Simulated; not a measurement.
TiAl₃:
```
CELL_PARAMETERS angstrom
     -1.91181     1.91181     4.28133
      1.91181    -1.91181     4.28133
      1.91181     1.91181    -4.28133
ATOMIC_POSITIONS crystal
  Al 0.50000 0.50000 0.00000
  Al 0.75000 0.25000 0.50000
  Al 0.25000 0.75000 0.50000
  Ti 0.00000 0.00000 0.00000
```

Relaxed with the unnamed program at the r²SCAN level (PAW). Indices refer to the conventional cell of I4/mmm, a = 3.8236 Å, b = 3.8236 Å, c = 8.5627 Å, α = 90.00°, β = 90.00°, γ = 90.00°.

Simulate the powder diffraction pattern (Cu Kα, λ = 1.54184 Å; lines above 1 %) up to 2θ = 90°.

Simulated powder pattern, Cu Kα, λ = 1.54184 Å (kinematic, ideal powder, no thermal factors, no anomalous dispersion; the 30 strongest lines at most, above 1 %, up to 2θ = 90°):

```tsv
2θ (°)	d (Å)	I/Imax (%)	hkl
20.75	4.281	3.5	(002)
25.51	3.491	8.5	(101)
33.13	2.704	2.1	(110)
39.39	2.287	2.5	(103)
39.42	2.286	100	(112)
42.22	2.141	20	(004)
47.56	1.912	28	(200)
54.74	1.677	1.5	(211)
65.46	1.426	21	(204)
69.54	1.352	8.5	(220)
75.30	1.262	13	(116)
82.98	1.164	20	(312)
84.82	1.143	9.7	(224)
```

The r²SCAN relaxation kept the symmetry of its start; of distortions, only those at the zone centre were tested. No spin polarisation was allowed. Axis ratios of metals converge slowly with the k-mesh, so a and c are less sure than the volume.

Potentials: the later of the program's two PAW sets.
